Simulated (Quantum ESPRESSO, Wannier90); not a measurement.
**Tight-binding from DFT: ZrCl2 (R3m)**

Structure: Materials Project mp-23162, symmetrised, not relaxed again. COD (Crystallography Open Database) has an entry of this formula and space group (matched by these alone). Method: PBEsol plane waves in Quantum ESPRESSO 7.5 (PseudoDojo norm-conserving files, 53 Ry, no spin polarisation, no spin-orbit coupling), Bloch states on a 10×10×10 mesh through Γ, Wannier90 4.0.1. Density: 10×10×10 mesh, cold smearing 0.01 Ry. The cell is built of weakly bound layers, chains or molecules, whose nearest atoms lie 3.79 Å apart. Database cells relaxed without dispersion often hold them too far apart, which can enlarge gaps and weakens couplings between them; spacing and stacking were not compared with the measured crystal.

Input w.win:

```
num_bands = 21
num_wann = 11
exclude_bands = 1-6
num_iter = 0
conv_tol = 1.0e-6
conv_window = 4
dis_num_iter = 1000
dis_conv_tol = 1.0e-6
dis_froz_max = 11.07
write_hr = true
write_u_matrices = true
begin projections
Zr: d
Cl: p
end projections
begin unit_cell_cart
ang
   -1.7024050097    2.9486519719    0.0000000000
   -3.4048100195    0.0000000000    0.0000000000
   -1.7024050097    0.9828839906    6.6589270000
end unit_cell_cart
begin atoms_frac
Zr   0.0000700000  0.0000700000 -0.0002100000
Cl   0.4191130000  0.4191130000 -0.2573390000
Cl   0.2477100000  0.2477100000  0.2568700000
end atoms_frac
mp_grid = 10 10 10
begin kpoints
0.0000000000 0.0000000000 0.0000000000
0.0000000000 0.0000000000 0.1000000000
0.0000000000 0.0000000000 0.2000000000
... (997 more lines: the 10x10x10 mesh through Gamma)
end kpoints
```

On the energy scale of pw.x, whose zero is arbitrary, the valence-band maximum lies at 8.95 eV. Lines of w_hr.dat (R1 R2 R3 m n Re Im, eV) for R = 0 and one of the shortest lattice vectors, rounded to 0.01 eV, lines under 0.02 eV left out; orbitals in order: Zr1 dz2, Zr1 dxz, Zr1 dyz, Zr1 dx2-y2, Zr1 dxy, Cl2 pz, Cl2 px, Cl2 py, Cl3 pz, Cl3 px, Cl3 py.

```
    0    0    0    1    1     9.50     0.00
    0    0    0    6    1     0.50     0.00
    0    0    0    7    1    -0.53     0.00
    0    0    0    8    1     0.31     0.00
    0    0    0    9    1    -0.50     0.00
    0    0    0   10    1    -0.53     0.00
    0    0    0   11    1     0.30     0.00
    0    0    0    2    2    10.47     0.00
    0    0    0    6    2    -0.78     0.00
    0    0    0    7    2    -0.85     0.00
    0    0    0    8    2     0.80     0.00
    0    0    0    9    2    -0.78     0.00
    0    0    0   10    2     0.85     0.00
    0    0    0   11    2    -0.80     0.00
    0    0    0    3    3    10.47     0.00
    0    0    0    6    3     0.45     0.00
    0    0    0    7    3     0.80     0.00
    0    0    0    8    3     0.07     0.00
    0    0    0    9    3     0.45     0.00
    0    0    0   10    3    -0.80     0.00
    0    0    0   11    3    -0.07     0.00
    0    0    0    4    4     9.71     0.00
    0    0    0    6    4    -0.37     0.00
    0    0    0    7    4     0.16     0.00
    0    0    0    8    4     0.69     0.00
    0    0    0    9    4     0.37     0.00
    0    0    0   10    4     0.16     0.00
    0    0    0   11    4     0.69     0.00
    0    0    0    5    5     9.71     0.00
    0    0    0    6    5     0.63     0.00
    0    0    0    7    5     0.51     0.00
    0    0    0    8    5     0.16     0.00
    0    0    0    9    5    -0.64     0.00
    0    0    0   10    5     0.51     0.00
    0    0    0   11    5     0.16     0.00
    0    0    0    1    6     0.50     0.00
    0    0    0    2    6    -0.78     0.00
    0    0    0    3    6     0.45     0.00
    0    0    0    4    6    -0.37     0.00
    0    0    0    5    6     0.63     0.00
    0    0    0    6    6     3.93     0.00
    0    0    0    9    6     0.52     0.00
    0    0    0    1    7    -0.53     0.00
    0    0    0    2    7    -0.85     0.00
    0    0    0    3    7     0.80     0.00
    0    0    0    4    7     0.16     0.00
    0    0    0    5    7     0.51     0.00
    0    0    0    7    7     4.05     0.00
    0    0    0   10    7    -0.20     0.00
    0    0    0    1    8     0.31     0.00
    0    0    0    2    8     0.80     0.00
    0    0    0    3    8     0.07     0.00
    0    0    0    4    8     0.69     0.00
    0    0    0    5    8     0.16     0.00
    0    0    0    8    8     4.05     0.00
    0    0    0   11    8    -0.20     0.00
    0    0    0    1    9    -0.50     0.00
    0    0    0    2    9    -0.78     0.00
    0    0    0    3    9     0.45     0.00
    0    0    0    4    9     0.37     0.00
    0    0    0    5    9    -0.64     0.00
    0    0    0    6    9     0.52     0.00
    0    0    0    9    9     3.93     0.00
    0    0    0    1   10    -0.53     0.00
    0    0    0    2   10     0.85     0.00
    0    0    0    3   10    -0.80     0.00
    0    0    0    4   10     0.16     0.00
    0    0    0    5   10     0.51     0.00
    0    0    0    7   10    -0.20     0.00
    0    0    0   10   10     4.05     0.00
    0    0    0    1   11     0.30     0.00
    0    0    0    2   11    -0.80     0.00
    0    0    0    3   11    -0.07     0.00
    0    0    0    4   11     0.69     0.00
    0    0    0    5   11     0.16     0.00
    0    0    0    8   11    -0.20     0.00
    0    0    0   11   11     4.05     0.00
   -1    0    0    1    1    -0.36     0.00
   -1    0    0    4    1    -0.14     0.00
   -1    0    0    5    1    -0.44     0.00
   -1    0    0    6    1    -0.03     0.00
   -1    0    0    9    1     0.03     0.00
   -1    0    0    2    2    -0.06     0.00
   -1    0    0    3    2     0.14     0.00
   -1    0    0    6    2     0.03     0.00
   -1    0    0    8    2     0.03     0.00
   -1    0    0    9    2     0.03     0.00
   -1    0    0   11    2    -0.03     0.00
   -1    0    0    2    3    -0.19     0.00
   -1    0    0    3    3    -0.03     0.00
   -1    0    0    1    4    -0.31     0.00
   -1    0    0    4    4     0.15     0.00
   -1    0    0    5    4    -0.68     0.00
   -1    0    0    6    4    -0.05     0.00
   -1    0    0    9    4     0.05     0.00
   -1    0    0    1    5    -0.34     0.00
   -1    0    0    4    5    -0.27     0.00
   -1    0    0    5    5    -0.40     0.00
   -1    0    0    6    5    -0.03     0.00
   -1    0    0    8    5    -0.02     0.00
   -1    0    0    9    5     0.03     0.00
   -1    0    0   11    5    -0.02     0.00
   -1    0    0    1    6     0.50     0.00
   -1    0    0    3    6    -0.90     0.00
   -1    0    0    4    6     0.73     0.00
   -1    0    0    6    6    -0.12     0.00
   -1    0    0    7    6    -0.05     0.00
   -1    0    0    8    6     0.03     0.00
   -1    0    0    9    6     0.03     0.00
   -1    0    0   11    6     0.10     0.00
   -1    0    0    2    7     0.53     0.00
   -1    0    0    5    7     0.78     0.00
   -1    0    0    7    7     0.06     0.00
   -1    0    0    8    7    -0.20     0.00
   -1    0    0    9    7    -0.08     0.00
   -1    0    0   10    7     0.05     0.00
   -1    0    0    1    8    -0.61     0.00
   -1    0    0    3    8    -1.32     0.00
   -1    0    0    4    8     0.42     0.00
   -1    0    0    6    8    -0.06     0.00
   -1    0    0    7    8    -0.29     0.00
   -1    0    0    8    8     0.34     0.00
   -1    0    0    9    8     0.06     0.00
   -1    0    0   10    8     0.05     0.00
   -1    0    0   11    8     0.04     0.00
   -1    0    0    1    9    -0.50     0.00
   -1    0    0    3    9    -0.90     0.00
   -1    0    0    4    9    -0.74     0.00
   -1    0    0    6    9     0.03     0.00
   -1    0    0    8    9    -0.10     0.00
   -1    0    0    9    9    -0.12     0.00
   -1    0    0   10    9     0.05     0.00
   -1    0    0   11    9    -0.03     0.00
   -1    0    0    2   10    -0.54     0.00
   -1    0    0    5   10     0.78     0.00
   -1    0    0    6   10     0.08     0.00
   -1    0    0    7   10     0.06     0.00
   -1    0    0   10   10     0.06     0.00
   -1    0    0   11   10    -0.20     0.00
   -1    0    0    1   11    -0.61     0.00
   -1    0    0    3   11     1.32     0.00
   -1    0    0    4   11     0.42     0.00
   -1    0    0    6   11    -0.06     0.00
   -1    0    0    7   11     0.05     0.00
   -1    0    0    8   11     0.03     0.00
   -1    0    0    9   11     0.06     0.00
   -1    0    0   10   11    -0.29     0.00
   -1    0    0   11   11     0.34     0.00
```
